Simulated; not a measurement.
hypothetical Ag (diamond)

```yaml
crystal:
  lattice:
    - [0.00000, 3.10891, 3.10891]
    - [3.10891, 0.00000, 3.10891]
    - [3.10891, 3.10891, 0.00000]
  atoms:
    - { symbol: Ag, position: [0.75000, 0.75000, 0.75000] }
    - { symbol: Ag, position: [0.50000, 0.50000, 0.50000] }
```

The atoms are displaced by Q × the pattern below (from a DFPT mode at Γ, largest move 1; Q in Å), at fixed cell. It is one choice among 3 degenerate patterns.

```
atom      x      y       z
----  -----  -----  ------
Ag1   0.000  0.000  -1.000
Ag2   0.000  0.000   1.000
```

The numbers are results of PBE (plane waves to 420 eV, PAW, scalar-relativistic), not measurements. k mesh 13×13×13 (Γ-centred), Fermi-Dirac smearing 0.05 eV. E stands for the smeared free energy. With partly filled bands, energies and forces of such displacements shift with the k mesh and the smearing. Ag was placed on the diamond prototype; in this space group it isn't among the measured cells at hand, so it is a hypothetical phase, unless it forms under other conditions; the measured ambient cells at hand have space group No. 225. Ag was relaxed with its symmetry unable to fall. The zero of ΔE is the undisplaced structure. The last digit holds for this mesh only.

```csv
Q (Å),ΔE (meV/cell)
-0.1000,81.9
-0.0833,56.9
-0.0667,36.4
-0.0500,withheld
-0.0333,9.1
-0.0167,2.3
0.0000,0.0
0.0167,2.3
0.0333,9.1
0.0500,withheld
0.0667,36.4
0.0833,56.9
0.1000,81.9
```

Fit an even polynomial form (powers 2, 4) to the given rows and predict ΔE at Q = -0.0500.

Least squares on the 11 given rows: ΔE = (8195)·Q² + (-354.3)·Q⁴, in meV/cell with Q in Å; root-mean-square residual 0.03 meV/cell. Over this range the Q⁴ term is smaller than the rounding of the rows, so its coefficient isn't determined by them; the curve is harmonic to the digits shown. At -0.0500 the fit gives 20.5 meV/cell; the calculation gives 20.5 meV/cell, the same to the digits shown. The quadratic term alone would give 20.5 meV/cell.

(A displaced cell: forces are minus the slopes of the energy, force constants its curvatures, and phonons follow from these.)
